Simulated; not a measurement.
TiO₂ (space group C2/m)

```yaml
crystal:
  lattice:
    - [6.03074, -1.84910, 0.00000]
    - [6.03074, 1.84910, 0.00000]
    - [-1.88748, 0.00000, 6.19027]
  atoms:
    - { symbol: Ti, position: [0.80476, 0.80476, 0.71518] }
    - { symbol: Ti, position: [0.19524, 0.19524, 0.28482] }
    - { symbol: Ti, position: [0.10098, 0.10098, 0.70821] }
    - { symbol: Ti, position: [0.89902, 0.89902, 0.29179] }
    - { symbol: O, position: [0.05844, 0.05844, 0.37032] }
    - { symbol: O, position: [0.94156, 0.94156, 0.62968] }
    - { symbol: O, position: [0.63820, 0.63820, 0.70481] }
    - { symbol: O, position: [0.36180, 0.36180, 0.29519] }
    - { symbol: O, position: [0.13386, 0.13386, 0.00347] }
    - { symbol: O, position: [0.86614, 0.86614, 0.99653] }
    - { symbol: O, position: [0.73647, 0.73647, 0.34967] }
    - { symbol: O, position: [0.26353, 0.26353, 0.65033] }
```

Method: LDA (plane waves to 420 eV, PAW, scalar-relativistic). DFPT wavenumbers on a 8×8×4 k mesh, in cm⁻¹; i marks imaginary ones, q is in fractions of the reciprocal vectors of the cell shown, and the three acoustic modes at Γ are left out. The non-analytic (LO-TO) term is not included, so polar modes at Γ have their transverse values. This structure of TiO2 comes from the Materials Project and wasn't matched to a measured cell, so whether it has been observed is unchecked; the measured ambient cells at hand have space group No. 60 or 61 or 136 or 141. TiO2 is run without spin polarisation. TiO2 was relaxed with its symmetry unable to fall.

Question: Does any mode at Γ come out imaginary?

Answer: No imaginary mode at these points (lowest 123 cm⁻¹ at Γ); other wave vectors were not tested.

Question: List the wavenumbers at Γ, with degeneracies.

Answer: 
```json
[
 {"q": "Γ", "wavenumbers (cm⁻¹)": "123, 145, 152, 177, 191, 193, 217, 220, 246, 247, 267, 277, 285, 291, 324, 363, 379, 382, 403, 407, 442, 446, 458, 480, 485, 513, 555, 614, 647, 661, 718, 843, 856"}
]
```
